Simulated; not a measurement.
Bi2Te3 at a changed volume: Bi-209 nuclear quadrupole resonance

Cell: an entry of the Crystallography Open Database (COD), relaxed with PBE at fixed cell and then changed (volume scaled by 0.96, ions relaxed).

```
Bi Te
1.0
     2.16336    1.24902   10.02828
    -2.16336    1.24902   10.02828
     0.00000   -2.49803   10.02828
Bi Te
2 3
Direct
  0.40063 0.40063 0.40063
  0.59937 0.59937 0.59937
  0.00000 0.00000 0.00000
  0.20792 0.20792 0.20792
  0.79208 0.79208 0.79208
```

Atoms are numbered from 1 in the order listed; like atoms form one site, named after its first atom.

Level of theory: DFT, PBE, plane waves and PAW, scalar-relativistic, 420 eV cutoff, Γ-centred 12×12×12 k-points, Fermi–Dirac smearing 0.02 eV.

Bi-209: I = 9/2, Q = -516.0 mb (year-2017 value). Static lattice, zero field.

**Question.** Predict the zero-field Bi-209 lines of each site.

**Answer.** For I = 9/2 and η = 0 the lines are |C_Q|/24 times 1, 2, 3 and 4; η shifts the lowest up most.

```
site  atoms  V_zz (10²¹ V/m²)  C_Q (MHz)     η  line frequencies (MHz)
  Bi   1, 2              3.93      -49.0  0.00  2.04, 4.08, 6.12, 8.16
```

An axis of threefold or higher order runs through Bi, so V_zz lies along it and η is zero.

Spin–orbit coupling is left out, which by the program's warning shifts gradients at and beside heavy atoms such as Bi by some per cent, and by up to a factor of two. Newer work puts Q(²⁰⁹Bi) near −420 mb, which would lower these couplings by about a fifth. With a gap of 0.3 eV on this mesh, the gradients can still move by some per cent as the k-mesh gets denser.

The relaxation (4 steps) took 5.1 min of wall time (5 min of CPU time) and 1.4 GiB at its peak, on 1 thread of Intel Xeon Platinum 8259CL CPU @ 2.50GHz (Skylake/Cascade Lake) (x86_64; 16 cores open to the job, memory cap 3.0 GiB, no GPU), a shared host with a load of 0.4 a core.
